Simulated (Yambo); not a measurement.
Yambo run on Cd$_{2}$SeS (space group P3m1, No. 156). The wavefunctions come from this Quantum ESPRESSO step (PBE, PseudoDojo stringent norm-conserving files, scalar-relativistic):

```
&CONTROL
  calculation = 'nscf'
  pseudo_dir = './pseudo'
  outdir = './out'
/
&SYSTEM
  ibrav = 0
  nat = 4
  ntyp = 3
  ecutwfc = 120.0
  ecutrho = 480.0
  occupations = 'fixed'
  force_symmorphic = .true.
  nbnd = 379
/
&ELECTRONS
  conv_thr = 4e-09
  diago_full_acc = .true.
  diago_thr_init = 1e-08
/
ATOMIC_SPECIES
S 32.0600 S.upf
Se 78.9710 Se.upf
Cd 112.4140 Cd.upf
CELL_PARAMETERS angstrom
  4.211870514184   0.000000000000   0.000000000000
 -2.105935257092   3.647586862734   0.000000000000
  0.000000000000   0.000000000000   6.871492030000
ATOMIC_POSITIONS crystal
S   0.000000000000   0.000000000000   0.121505983200
Se   0.333333333333   0.666666666667   0.626821161300
Cd   0.000000000000   0.000000000000   0.488905031100
Cd   0.333333333333   0.666666666667   0.010767824500
K_POINTS automatic
3 3 2 0 0 0
```

Yambo input:

```
rim_cut
gw0
dyson
el_el_corr
HF_and_locXC
ppa
em1d
RandQpts= 1000000
RandGvec= 1 Ry
EXXRLvcs= 120 Ry
VXCRLvcs= 480 Ry
Chimod= "HARTREE"
% BndsRnXp
 18 | 378 |
%
NGsBlkXp= 12 Ry
% LongDrXp
 1.0 | 1.0 | 1.0 |
%
PPAPntXp= 27.2114 eV
% GbndRnge
 1 | 378 |
%
GTermKind= "BG"
DysSolver= "n"
ExtendOut
% QPkrange
 1 | 1 | 35 | 36 |
 2 | 2 | 35 | 36 |
 5 | 5 | 35 | 36 |
 6 | 6 | 35 | 36 |
%
```

k points by index: 1 = Γ, 2 = A, 5 = K, 6 = H.

Table of the .qp output:

```
#    K-point    Band    Eo [eV]    E [eV]    E-Eo [eV]    Vxc [eV]    Vnlxc [eV]    Sc|Eo [eV]    Sc|E [eV]    dSc/dw|Eo [eV]    Re(Z)    Im(Z)
#
    1    35    0.000000    -0.723237    -0.723237    -15.81422    -18.58873    1.857884    2.051268    -7.274891    0.789047    -0.001428
    1    36    0.798610    0.857903    0.059293    -11.15642    -7.267319    -3.815908    -3.829810    -6.368598    0.810343    -0.001320
    2    35    -0.195965    -0.906253    -0.710288    -15.52189    -18.30705    1.887314    2.074869    -7.184159    0.791129    -0.001436
    2    36    2.335316    2.468919    0.133602    -11.40395    -7.155150    -4.082849    -4.115201    -6.583698    0.805185    -0.001348
    5    35    -1.759558    -2.652071    -0.892513    -13.62473    -16.82797    2.065545    2.310723    -7.474038    0.784516    -0.001532
    5    36    4.307150    4.165602    -0.141549    -8.951595    -5.260954    -3.863580    -3.832190    -6.039688    0.818359    -0.001352
    6    35    -1.105193    -1.889958    -0.784765    -14.36969    -17.24712    1.880333    2.092663    -7.361367    0.787073    -0.001476
    6    36    3.944113    4.172525    0.228412    -11.72169    -7.281300    -4.157450    -4.211977    -6.492413    0.807366    -0.001360
```
(The two width columns are left out.) Convergence of these settings isn't established.

Spin-orbit coupling is not included.

Geometry relaxed with PBEsol.

The structure is a Materials Project entry; no match was found in the copy of COD used, and its stability was not checked.
